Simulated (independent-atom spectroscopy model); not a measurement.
Model calculation of the specular X-ray reflectivity by Parratt recursion with Névot-Croce roughness and Henke factors; no beam divergence or background; θ is the grazing angle of incidence, not 2θ. Photon energy 17479.3 eV (λ = 0.7093 Å).

Task: A film of NiO lies on SiO₂ (density 2.2 g/cm³, roughness 0.24 nm). What thickness, density and surface roughness give this curve?

```
θ (°)  log₁₀ R
 0.08    -0.02
 0.11    -0.03
 0.14    -0.07
 0.17    -0.22
  0.2    -0.93
 0.23    -1.97
 0.26    -1.42
 0.29    -1.72
 0.32    -2.77
 0.35    -2.74
 0.38    -2.29
 0.41    -2.45
 0.44    -3.17
 0.47    -4.05
  0.5    -3.05
 0.53    -2.98
 0.56    -3.36
 0.59    -4.82
 0.62    -3.95
 0.65    -3.53
 0.68    -3.63
 0.71    -4.21
 0.74    -5.18
 0.77    -4.20
  0.8    -4.02
 0.83    -4.24
 0.86    -4.91
 0.89    -4.98
 0.92    -4.53
 0.95    -4.50
 0.98    -4.79
 1.01    -5.27
 1.04    -5.09
 1.07    -4.88
  1.1    -4.95
 1.13    -5.23
 1.16    -5.45
 1.19    -5.31
 1.22    -5.24
 1.25    -5.35
 1.28    -5.56
 1.31    -5.64
 1.34    -5.58
 1.37    -5.59
  1.4    -5.70
 1.43    -5.84
 1.46    -5.87
 1.49    -5.86
 1.52    -5.91
 1.55    -6.01
 1.58    -6.09
 1.61    -6.13
 1.64    -6.15
 1.67    -6.21
  1.7    -6.29
 1.73    -6.35
 1.76    -6.39
 1.79    -6.44
 1.82    -6.50
 1.85    -6.56
```

Result: The curve was made with thickness 14.2 nm, density 6.52 g/cm³ and roughness 0.61 nm. In a fit the fringe spacing fixes the thickness, the fringe contrast, and the critical angle where the film's is the higher one, the density, and the decay at high angle the roughness. Three successive clear minima on this grid, from 1.01° to 1.31°, give λ/(2Δsin θ) ≈ 14 nm without a refraction correction.
